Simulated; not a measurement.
Input:

SiCO$_{4}$:
```xyz
6
Lattice="-2.1888 2.1888 3.2746 2.1888 -2.1888 3.2746 2.1888 2.1888 -3.2746" Properties=species:S:1:pos:R:3 pbc="T T T"
Si     0.0000     0.0000     0.0000
C      0.0000     2.1888     1.6373
O      0.6363     1.2344     0.8620
O      1.5525     0.9544     4.1366
O     -0.9544     1.5525     2.4126
O      3.1432     0.6363    -0.8620
```

This is the PBEsol-relaxed structure.

**Question.** All from PBEsol in a plane-wave PAW code, unless another level is named. Estimate the smallest direct gap on the standard path.

**Answer.** 7.30 eV.

**Question.** And the electron effective mass?

**Answer.** 0.56 mₑ (isotropic).

**Question.** Give the conduction-band minimum.

**Answer.** at Γ.

**Question.** Predict the weight of the valence-edge state by species (Voronoi cells).

**Answer.** O 96 %, Si 3 %.

Space group I-4. The start of the workflow was typed in or built on a structure type; neither database checked (COD, Materials Project) lists it. Whether it is the stable phase at ambient conditions was not checked. The cell was relaxed with PBEsol under the symmetry of its start; of distortions, only those at the zone centre were tested.

Potentials: the earlier of the program's two PAW sets. The files were generated under PBE; for other functionals the program regenerates the frozen cores, and for LDA and PBEsol the local potential too.
